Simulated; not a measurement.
Input file for the unnamed code:

Unnamed-code input:
```yaml
crystal:
  lattice:
    - [0.0, 2.475, 2.475]
    - [2.475, 0.0, 2.475]
    - [2.475, 2.475, 0.0]
  atoms:
    - { symbol: Pb, position: [0.0, 0.0, 0.0] }
kpoints:
  mp_grid: { grid: [11, 11, 11] }
hamiltonian:
  xc: r2scan
  pseudopotentials: { paw: { folder: ./paw }, kind: paw }
scf:
  occupations: { method: gaussian, width: 0.1 }
relax:
  f_tol: 0.02
  max_steps: 150
  cell: {}
output: { eigenvalues: true }
```

Output (shortened):

```
Relaxation: its limit of steps is 150 (relax.max_steps)
Pseudopotentials: kind: paw
Pseudopotential: Pb, paw, valence charge 14
Functional definition: r2SCAN
Crystal: 1 atoms, lattice volume = 30.322 Å³
Basis set: ecut = 500 eV, 749 PW (Γ), exchange–correlation on 108×108×108 points (64 copies of the dense FFT grid, shifted against one another)
Bands: 11, of which v1, the nominal top of the filled ones, is band 7 counted from 1 (6 counted from 0)
Symmetry: 48 space group operations
Space group: Fm-3m (ITA 225), of the structure as read, at distance tolerance 3.1e-5 Å
k-points: 56 of 1331
PAW frozen core: Pb, regenerated for the run's functional
Initial density: superposition of atomic densities (chi_scale 0.1, normalization cell)
Initial wavefunctions: pseudopotential atomic-orbital guess
Eigensolver: davidson
Functional: x = r2scan, c = r2scan; τ floored in thin density (d = 2e-4 eV/Å³)
iter 1 solved again at ethr=1.01e-4 eV; its pass at ethr=3.10e-3 eV (dr2=1.41e-2 eV) is discarded
SCF iter   1: F=—  HF=-11922.911129 eV  |F-HF|=—  |Δ(HF+E_count)|=         —  Δρ=7.20e-3  dr2=1.46e-2  dr2_τ=3.98e-4  ethr=1.01e-4  ⟨swp⟩=1.1  Hψ=5375  notcnv=0
all-band conjugate gradients solve this SCF's bands
preconditioner: auto → none
SCF iter   2: F=—  HF=-11922.911749 eV  |F-HF|=—  |Δ(HF+E_count)|=   6.20e-4  Δρ=4.78e-3  dr2=6.69e-3  dr2_τ=1.05e-4  ethr=1.01e-4  ⟨swp⟩=1.0  Hψ=616  notcnv=0
SCF iter   3: F=—  HF=-11922.915210 eV  |F-HF|=—  |Δ(HF+E_count)|=   3.46e-3  Δρ=7.35e-4  dr2=1.56e-4  dr2_τ=2.60e-6  ethr=4.78e-5  ⟨swp⟩=3.0  Hψ=1135  notcnv=0
SCF iter   4: F=—  HF=-11922.915523 eV  |F-HF|=—  |Δ(HF+E_count)|=   3.13e-4  Δρ=1.21e-4  dr2=2.35e-6  dr2_τ=1.38e-7  ethr=1.11e-6  ⟨swp⟩=2.1  Hψ=1126  notcnv=0
SCF iter   5: F=—  HF=-11922.915530 eV  |F-HF|=—  |Δ(HF+E_count)|=   6.94e-6  Δρ=4.19e-5  dr2=2.93e-7  dr2_τ=1.07e-8  ethr=1.68e-8  ⟨swp⟩=2.7  Hψ=1032  notcnv=0
SCF iter   6: F=-11922.915530 eV  HF=-11922.915530 eV  |F-HF|=1.73e-8  |Δ(HF+E_count)|=   3.85e-8  Δρ=1.07e-5  dr2=2.18e-8  dr2_τ=3.43e-10  ethr=7.14e-10  ⟨swp⟩=7.0  Hψ=3307  notcnv=0
SCF 1 converged in 6 iterations: F = -11922.915530 eV  dr2 = 2.18e-8
relax step   1: F+E_penalty+E_count = -11922.91553042 eV  Δ(F+E_penalty+E_count) = +0.000e0 eV  max|allowed force component| = 0.000e0 eV/Å  Δτ_max = 0.0000 Å  P = +1.113 GPa  Ω = 30.322 Å³  (6 SCF iters, dr2 threshold 1.00e-7 eV, accepted)
density extrapolation: transplant  |δρ|_rms = 7.807e-3 e/Å³  SAD shift = 1.732e-2 e/Å³
Crystal: 1 atoms, lattice volume = 31.097 Å³
Initial density: handed on by an earlier stage of this run
Initial wavefunctions: those handed on with the density
iter 1 solved again at ethr=1.25e-7 eV; its pass at ethr=3.10e-3 eV (dr2=1.75e-5 eV) is discarded
SCF iter   1: F=—  HF=-11922.903922 eV  |F-HF|=—  |Δ(HF+E_count)|=         —  Δρ=3.00e-4  dr2=3.16e-5  dr2_τ=3.57e-3  ethr=1.25e-7  ⟨swp⟩=3.1  Hψ=6017  notcnv=0
preconditioner: auto → none
SCF iter   2: F=—  HF=-11922.917895 eV  |F-HF|=—  |Δ(HF+E_count)|=   1.40e-2  Δρ=1.41e-4  dr2=4.64e-6  dr2_τ=1.43e-7  ethr=1.25e-7  ⟨swp⟩=2.9  Hψ=1108  notcnv=0
SCF iter   3: F=—  HF=-11922.917896 eV  |F-HF|=—  |Δ(HF+E_count)|=   1.28e-6  Δρ=5.54e-5  dr2=6.04e-7  dr2_τ=2.58e-8  ethr=3.24e-8  ⟨swp⟩=2.4  Hψ=983  notcnv=0
SCF iter   4: F=-11922.917897 eV  HF=-11922.917897 eV  |F-HF|=4.78e-8  |Δ(HF+E_count)|=   1.12e-6  Δρ=1.22e-5  dr2=4.40e-8  dr2_τ=3.79e-9  ethr=6.99e-10  ⟨swp⟩=7.8  Hψ=3551  notcnv=0
SCF 2 converged in 4 iterations: F = -11922.917897 eV  dr2 = 4.40e-8
relax step   2: F+E_penalty+E_count = -11922.91789746 eV  Δ(F+E_penalty+E_count) = -2.367e-3 eV  max|allowed force component| = 0.000e0 eV/Å  Δτ_max = 0.0000 Å  P = -0.092 GPa  Ω = 31.097 Å³  energy of the carried Pulay correction = -4.171e-5 eV  (4 SCF iters, dr2 threshold 1.00e-7 eV, accepted)
density extrapolation: transplant  |δρ|_rms = 7.661e-3 e/Å³  SAD shift = 1.332e-3 e/Å³
Crystal: 1 atoms, lattice volume = 31.037 Å³
iter 1 solved again at ethr=5.76e-9 eV; its pass at ethr=3.10e-3 eV (dr2=8.06e-7 eV) is discarded
SCF iter   1: F=—  HF=-11922.917836 eV  |F-HF|=—  |Δ(HF+E_count)|=         —  Δρ=1.03e-5  dr2=3.03e-8  dr2_τ=2.13e-5  ethr=5.76e-9  ⟨swp⟩=3.3  Hψ=5707  notcnv=0
preconditioner: auto → none
SCF iter   2: F=-11922.917919 eV  HF=-11922.917919 eV  |F-HF|=1.04e-8  |Δ(HF+E_count)|=   8.28e-5  Δρ=5.05e-6  dr2=8.16e-9  dr2_τ=1.02e-9  ethr=1.52e-10  ⟨swp⟩=4.4  Hψ=3943  notcnv=0
SCF 3 converged in 2 iterations: F = -11922.917919 eV  dr2 = 8.16e-9
relax step   3: F+E_penalty+E_count = -11922.91791895 eV  Δ(F+E_penalty+E_count) = -2.149e-5 eV  max|allowed force component| = 0.000e0 eV/Å  Δτ_max = 0.0000 Å  P = -0.003 GPa  Ω = 31.037 Å³  energy of the carried Pulay correction = -3.849e-5 eV  (2 SCF iters, dr2 threshold 2.13e-8 eV, accepted)
Crystal: 1 atoms, lattice volume = 31.037 Å³
Initial wavefunctions: pseudopotential atomic-orbital guess (no wavefunctions were taken with the density)
iter 1 solved again at ethr=4.19e-8 eV; its pass at ethr=3.10e-3 eV (dr2=5.86e-6 eV) is discarded
SCF iter   1: F=—  HF=-11922.917967 eV  |F-HF|=—  |Δ(HF+E_count)|=         —  Δρ=2.07e-5  dr2=1.79e-8  dr2_τ=6.94e-8  ethr=4.19e-8  ⟨swp⟩=3.1  Hψ=6256  notcnv=0
preconditioner: auto → none
SCF iter   2: F=—  HF=-11922.917963 eV  |F-HF|=—  |Δ(HF+E_count)|=   4.63e-6  Δρ=1.04e-5  dr2=3.96e-9  dr2_τ=3.94e-9  ethr=1.28e-10  ⟨swp⟩=2.0  Hψ=990  notcnv=0
SCF iter   3: F=—  HF=-11922.917963 eV  |F-HF|=—  |Δ(HF+E_count)|=   1.57e-7  Δρ=9.57e-7  dr2=1.52e-10  dr2_τ=3.60e-11  ethr=2.83e-11  ⟨swp⟩=2.4  Hψ=976  notcnv=0
SCF iter   4: F=-11922.917963 eV  HF=-11922.917963 eV  |F-HF|=6.73e-11  |Δ(HF+E_count)|=  7.22e-10  Δρ=1.45e-7  dr2=2.72e-12  dr2_τ=1.35e-12  ethr=1.00e-12  ⟨swp⟩=5.5  Hψ=3528  notcnv=0
SCF 4 converged in 4 iterations: F = -11922.917963 eV  dr2 = 2.72e-12
relax step   4: F+E_penalty+E_count = -11922.91796287 eV  Δ(F+E_penalty+E_count) = -4.392e-5 eV  max|allowed force component| = 0.000e0 eV/Å  Δτ_max = 0.0000 Å  P = -0.001 GPa  Ω = 31.037 Å³  stress off target by 1.35e-3 GPa  SCF on the basis re-selected at this cell (its energy is not comparable with the rows above)  (4 SCF iters)
basis re-selected at this cell: Δ(F+E_penalty+E_count) = -4.392e-5 eV, ΔP = +0.002 GPa vs the last step
SCF converged after 4 iterations
Stability not checked (too_few_readings)
Free energy (F): -11922.917963 eV
Harris-Foulkes:  -11922.917963 eV  (|F-HF|=6.73e-11)
Internal energy: -11922.916585 eV  (E = F + TS)
E sigma→0 (E₀):  -11922.917274 eV
Entropy (-TS):   -0.001378 eV (-1.378 meV/atom)
Fermi energy:    10.825478 eV
--- Per-component energies (eV) ---
  E_band       = -47.186590
  E_kinetic    = 292.626034
  E_local      = -995.252455  (includes V_loc(G=0)·N_el)
  E_nonlocal   = 305.798958
  E_hartree    = 383.704136
  E_xc         = -193.201142
  E_vxc        = -151.131399  (∫ρ·V_xc dr)
  E_paw        = -10420.599372  (= ΣΔE_a)
  E_vpaw       = -277.653849  (= ΣTr[D̂ρ^β])
  E_aug_tail   = -0.000010  (compensation charges beyond the density's cutoff)
  E_vtau       = 11.017826  (kinetic-family band-sum trace: ∫τ·v_τ [+ j·A + Jᵃ·Aᵃ] dr)
  E_ewald      = -1296.958035
  E_core_change = 0.965302  (= ΣΔE_core)
  E_smearing   = -0.001378  (= −TS)
  E_closure    = 0.000000  (closes the sum)
  Σ components = -11922.917963   (vs F -11922.917963, Δ=0.00e0)
  [band-id]    e_kinetic+e_local+e_nonlocal+2·e_hartree+e_vxc+e_vpaw+e_augmentation_tail+e_vtau = -47.186623   (vs E_band -47.186590, Δ=-3.28e-5)
--- Forces (eV/Å), atoms counted from 1 ---
  atom   1  Pb     0.00000000     0.00000000     0.00000000
  max |Σ_I F_I| component: 0.0 eV/Å
--- Stress (GPa, compression-positive) ---
       -0.001345       0.000000       0.000000
        0.000000      -0.001345       0.000000
        0.000000       0.000000      -0.001345
  P = ⅓ Tr σ = -0.0013 GPa (-0.013 kbar)
  The stress holds the Pulay correction. Without it, at fixed plane waves, as pw.x and ABINIT print it: P = -0.0100 GPa
  The stress includes an estimate of the error left by incomplete SCF convergence (largest component 0.0000 GPa).
--- Band table (eV; the first three rows and the last of 56) ---
  k-point 0: bands = ["-6.9995", "-6.9995", "-6.9995", "-6.8631", "-6.8631", "-1.3854", "18.2988", "18.2988", "18.2988", "21.0899", "22.7414"]
  k-point 1: bands = ["-6.9997", "-6.9880", "-6.9880", "-6.8635", "-6.8635", "-1.2220", "16.5563", "18.0983", "18.0983", "20.7275", "23.4578"]
  k-point 2: bands = ["-7.0022", "-6.9677", "-6.9677", "-6.8536", "-6.8536", "-0.7322", "13.6670", "17.6296", "17.6296", "20.3685", "23.8267"]
  k-point 55: bands = ["-7.0036", "-6.9505", "-6.9052", "-6.8150", "-6.7000", "3.7604", "9.0786", "9.4128", "11.6438", "21.1160", "23.4495"]
  band table: 11 of 11 bands, residual norms ≤ 1.0e-3 eV
--- Relaxed structure (3 steps of the walk, 3 accepted, 1 SCFs on fresh bases) ---
  F+E_penalty+E_count = -11922.91796287 eV   max|allowed force component| = 0.000e0 eV/Å   (the final SCF, on the basis selected at the relaxed cell)
to start a new deck from the relaxed geometry:
  cell:  # Å, volume = 31.0366 Å³
    - [0.0, 2.4942973830434196, 2.4942973830434196]
    - [2.4942973830434196, 0.0, 2.4942973830434196]
    - [2.4942973830434196, 2.4942973830434196, 0.0]
  atoms:
    - { symbol: Pb, position: [0.0, 0.0, 0.0] }
```

Cost: around 10 core-seconds (rough) on shared cores.

Symmetry was held in the r²SCAN relaxation. Spin–orbit coupling is left out wherever it is not named.

Potentials: the earlier of the program's two PAW sets. The files were generated under PBE; for other functionals the program regenerates the frozen cores, and for LDA and PBEsol the local potential too.

The unnamed code is a plane-wave DFT program.
